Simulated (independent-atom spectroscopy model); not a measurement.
# Ion backscattering of K₃Sb₂Au₃

Material: K₃Sb₂Au₃, density 6.627 g/cm³ (from a cell in the Crystallography Open Database). Simulated ion backscattering from a thin film (Rutherford cross sections with L'Ecuyer screening, mean atomic weights, no energy loss or resonances); ideal resolution, and atoms about as light as the ion give no peak.

Conditions: 2 MeV ⁴He ions, scattering angle 170°.

```tsv
energy (keV)	assignment	relative intensity	kinematic factor	cross section (b/sr)
1330	K	5.8	0.6651	0.464
1755	Sb	28.0	0.8776	3.38
1845	Au	100.0	0.9225	8.07
```

Task: How do the shares of the listed intensity compare with the atomic fractions?

Result: Au: 74.8 % of the intensity, 37.5 % of the atoms; Sb: 20.9 % of the intensity, 25.0 % of the atoms; K: 4.3 % of the intensity, 37.5 % of the atoms. The Rutherford cross section grows roughly as Z².
